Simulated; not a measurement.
## Tl₄Te and its competing phases

Level of theory: DFT PBE, scalar-relativistic, plane waves, PAW. All cells share a 420 eV cutoff and Γ-centred k meshes spaced about 0.3 Å⁻¹ or finer (0.25 for metals, 2π included). No spin polarisation.

Formation energies are uncorrected and refer to the elements' standard structures at the same level.

All energies are static (0 K, no zero-point motion). Spin–orbit coupling, which can matter for Te and Tl, is left out. The reference form of Te is held partly by dispersion forces, which this level lacks.

The competitors are the elements and 4 reference phases of this chemical system (from databases or known types: Tl2Te, Tl2Te3, Tl5Te3, TlTe), relaxed at the same level; other known phases may be missing.

The candidate was reached from: random cell.

```
CELL_PARAMETERS angstrom
2.83243 1.63530 6.16524
-2.83243 1.63530 6.16524
0.00000 -3.27060 6.16524
ATOMIC_POSITIONS crystal
Tl 0.10489 0.10489 0.10489
Tl 0.89511 0.89511 0.89511
Tl 0.67388 0.67388 0.67388
Tl 0.32612 0.32612 0.32612
Te 0.50000 0.50000 0.50000
```

Question: Where does it stand against these competitors?

Answer: Not stable. Its formation energy is -0.120 eV/atom. The lowest competing mixture at this composition is this:

| phase | space group | source | share of atoms | ΔE_f (eV/atom) |
| --- | --- | --- | --- | --- |
| Tl | - | element | 0.4000 | -0.0058 |
| Tl2Te | C2/c (No. 15) | Materials Project | 0.6000 | -0.300 |

The lowest database cell of Tl (-0.0058) lies slightly below the reference, hence the non-zero entry.

The mixture lies at -0.182 eV/atom, and the candidate lies 62 meV/atom above it. The candidate matches no cell in the subsets of the Crystallography Open Database and the Materials Project at hand. It is metastable at best. Phonons aren't part of this comparison.
